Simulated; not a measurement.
## Is this Ti3AlB3 stable against decomposition?

All numbers below come from DFT PBE, scalar-relativistic, plane waves, PAW. All cells share a 420 eV cutoff and Γ-centred k meshes spaced about 0.3 Å⁻¹ or finer (0.25 for metals, 2π included). No spin polarisation.

Formation energies are uncorrected and refer to the elements' standard structures at the same level.

Temperature and zero-point effects are left out.

The competitors are the elements and 14 reference phases of this chemical system (from databases or known types, among them Ti2Al, Ti2B, Ti3Al, Ti3Al5, Ti3B, Ti3B4, Ti5Al11, TiAl), relaxed at the same level; other known phases may be missing.

The candidate was reached from: a cell proposed by chemical analogy.

```
Ti Al B
1.0
     3.01140    0.00000    0.00000
    -1.50570    2.60795    0.00000
     0.00000    0.00000   21.01769
Ti Al B
6 2 6
Direct
  0.66667 0.33333 0.44766
  0.33333 0.66667 0.55234
  0.00000 0.00000 0.07747
  0.00000 0.00000 0.92253
  0.00000 0.00000 0.77140
  0.00000 0.00000 0.22860
  0.66667 0.33333 0.66289
  0.33333 0.66667 0.33711
  0.66667 0.33333 0.84566
  0.33333 0.66667 0.84505
  0.33333 0.66667 0.99990
  0.66667 0.33333 0.00010
  0.33333 0.66667 0.15434
  0.66667 0.33333 0.15495
```

Task: Into what would it decompose?

Result: Its formation energy is -0.750 eV/atom. The lowest competing mixture at this composition is this:

```csv
phase,space group,source,share of atoms,ΔE_f (eV/atom)
TiAl,P4/mmm (No. 123),COD,0.2857,-0.406
TiB2,P6/mmm (No. 191),COD,0.2143,-1.067
Ti3B4,Immm (No. 71),Materials Project,0.5000,-0.942
```

The mixture lies at -0.816 eV/atom, and the candidate lies 66 meV/atom above it. It is metastable at best. Phonons aren't part of this comparison. It holds B–B nets (shortest 1.74 Å).
